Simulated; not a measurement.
Sr2H3NO6:
```
CELL_PARAMETERS angstrom
      6.44680     0.00000     0.00000
     -3.22340     5.58309     0.00000
      0.00000     0.00000     3.46844
ATOMIC_POSITIONS crystal
  Sr 0.66667 0.33333 0.50000
  Sr 0.33333 0.66667 0.50000
  H  0.69821 0.69821 0.00000
  H  0.00000 0.30179 0.00000
  H  0.30179 0.00000 0.00000
  N  0.00000 0.00000 0.50000
  O  0.19328 0.19328 0.50000
  O  0.00000 0.80672 0.50000
  O  0.80672 0.00000 0.50000
  O  0.54679 0.54679 0.00000
  O  0.00000 0.45321 0.00000
  O  0.45321 0.00000 0.00000
```

x, y and z are the axes in which the lattice vectors are written.

**Question.** Give the high-frequency dielectric tensor and the Born effective charge tensors of the independent atoms from DFPT, the unnamed program at the LDA level (PAW).

**Answer.** 
ε∞:
```
3.10  0.00  0.00
0.00  3.10  0.00
0.00  0.00  2.79
```
Z* of atom 1 (Sr), rows: field, columns: displacement, in e:
```
 2.47  -0.16   0.00
 0.16   2.47   0.00
 0.00   0.00   2.48
```
Z* of atom 3 (H), rows: field, columns: displacement, in e:
```
 0.25  -0.03   0.00
-0.03   0.21   0.00
 0.00   0.00   0.45
```
Z* of atom 6 (N), rows: field, columns: displacement, in e:
```
2.89  0.00  0.00
0.00  2.89  0.00
0.00  0.00  0.09
```
Z* of atom 7 (O), rows: field, columns: displacement, in e:
```
-1.14  -0.54   0.00
-0.54  -1.77   0.00
 0.00   0.00  -0.42
```
Z* of atom 10 (O), rows: field, columns: displacement, in e:
```
-1.53   0.25   0.00
 0.25  -1.24   0.00
 0.00   0.00  -1.71
```

Space group P-62m. The workflow started from a Materials Project entry (that database holds measured and hypothetical structures alike); the Crystallography Open Database files this formula in space group No. 189, but the cells were not matched. Whether it is the stable phase at ambient conditions was not checked. The cell was relaxed with LDA under the symmetry of its start. At this level the phase is dynamically unstable (imaginary phonons). Spin–orbit coupling is left out wherever it is not named.

Potentials: the later of the program's two PAW sets.
